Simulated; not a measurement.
An input:

Input:
```yaml
crystal:
  lattice:
    - [2.84257, 0.0, 0.0]
    - [0.0, 2.84257, 0.0]
    - [0.0, 0.0, 4.02]
  atoms:
    - { symbol: Ag, position: [0.0, 0.0, 0.0] }
    - { symbol: Pt, position: [0.5, 0.5, 0.5] }
kpoints:
  mp_grid: { grid: [12, 12, 8] }
basis: { xc_grid: 2 }
hamiltonian:
  xc: pbesol
  pseudopotentials: { paw: { folder: ./paw }, kind: paw }
scf:
  occupations: { method: gaussian, width: 0.1 }
relax:
  f_tol: 0.02
  max_steps: 150
  cell: {}
output: { eigenvalues: true }
```

Problem. How many symmetry operations and irreducible k-points will the run report?

Solution. 16 operations, 140 of 1152 k-points.

Problem. With a cutoff of 420 eV, how many plane waves at Γ?

Solution. 657.

It took around 40 core-seconds (rough) on shared server cores.

Space group P4/mmm (L1₀ or tetragonal B2). The start of the workflow was typed in or built on a structure type; neither database checked (COD, Materials Project) lists it. Its standing as an ambient phase is unchecked. Symmetry was held in the PBEsol relaxation; its stability against distortions is not shown here. No spin polarisation was allowed. Scalar-relativistic: spin–orbit coupling is off unless named, which matters more the heavier the elements.

Potentials: the earlier of the program's two PAW sets. The files were generated under PBE; for other functionals the program regenerates the frozen cores, and for LDA and PBEsol the local potential too.

The program is a plane-wave DFT code.
